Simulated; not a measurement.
Relaxed WSi2 (MoSi2 type, space group I4/mmm):

```xyz
3
Lattice="-1.6146 1.6146 3.9336 1.6146 -1.6146 3.9336 1.6146 1.6146 -3.9336" Properties=species:S:1:pos:R:3 pbc="T T T"
W      0.0000     0.0000     0.0000
Si     0.0000     0.0000     2.6322
Si     0.0000     0.0000     5.2350
```

In this cell atom 1 (W, nearest neighbour Si at 2.628 Å; its periodic images, 3.2 Å or more away, move with it) is moved by s along Cartesian z, unit vector (0.000, 0.000, 1.000); all other atoms and the cell stay fixed.

These are PBE (plane waves to 420 eV, PAW, scalar-relativistic) values and carry that method's errors. k mesh 16×16×16 (Γ-centred), Fermi-Dirac smearing 0.05 eV. Energies are smeared free energies. Left out: 4 of 11 points, with atoms too close for the PAW data. With partly filled bands, energies and forces of such displacements shift with the k mesh and the smearing. Spin-orbit coupling is left out, though W is heavy. WSi2 is run without spin polarisation. WSi2 was relaxed with its symmetry unable to fall. ΔE is measured from the undisplaced structure.

Problem. What ΔE (eV/cell) does the calculation give at s (Å) = -0.474, -0.316, -0.158, 0.158, 0.316, 0.474?

Solution. 
```json
[
 {"s (Å)": "-0.474", "ΔE (eV/cell)": "1.797"},
 {"s (Å)": "-0.316", "ΔE (eV/cell)": "0.738"},
 {"s (Å)": "-0.158", "ΔE (eV/cell)": "0.176"},
 {"s (Å)": "0.158", "ΔE (eV/cell)": "0.176"},
 {"s (Å)": "0.316", "ΔE (eV/cell)": "0.738"},
 {"s (Å)": "0.474", "ΔE (eV/cell)": "1.797"}
]
```

(For displaced atoms, the force is minus the slope of the energy, and its curvature is a force constant, which sets phonon frequencies.)
